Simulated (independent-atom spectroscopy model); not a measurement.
X-ray reflectivity of Al₂O₃ / Si

Simulated: specular X-ray reflectivity by Parratt recursion with Névot-Croce roughness and Henke factors; no beam divergence or background; θ is the grazing angle of incidence, not 2θ. Photon energy 8047.8 eV; layers from the top.

```csv
layer,density (g/cm³),thickness (nm),roughness of its top (nm)
Al₂O₃,3.42,3.45,0.34
Si,2.33,substrate,0.44
```

```
θ (°)  log₁₀ R
  0.1    -0.01
 0.15    -0.01
  0.2    -0.03
 0.25    -0.69
  0.3    -1.14
 0.35    -1.42
  0.4    -1.65
 0.45    -1.84
  0.5    -2.01
 0.55    -2.17
  0.6    -2.33
 0.65    -2.48
  0.7    -2.62
 0.75    -2.77
  0.8    -2.92
 0.85    -3.07
  0.9    -3.22
 0.95    -3.38
    1    -3.54
 1.05    -3.70
  1.1    -3.86
 1.15    -4.02
  1.2    -4.16
 1.25    -4.28
  1.3    -4.38
 1.35    -4.44
  1.4    -4.48
 1.45    -4.50
  1.5    -4.52
 1.55    -4.53
  1.6    -4.55
 1.65    -4.57
  1.7    -4.60
 1.75    -4.63
  1.8    -4.68
 1.85    -4.73
  1.9    -4.79
 1.95    -4.85
    2    -4.93
 2.05    -5.01
  2.1    -5.10
 2.15    -5.19
  2.2    -5.29
 2.25    -5.39
  2.3    -5.50
 2.35    -5.60
  2.4    -5.70
 2.45    -5.80
  2.5    -5.88
 2.55    -5.95
  2.6    -6.00
 2.65    -6.05
  2.7    -6.08
 2.75    -6.10
  2.8    -6.12
 2.85    -6.15
  2.9    -6.17
 2.95    -6.20
    3    -6.24
 3.05    -6.28
```

The reflectivity stays below one half from 0.25° on. Away from its ends the grid shows no minima deeper than 0.02 in log₁₀ R, and log₁₀ R is -6.3 at 3.05°.
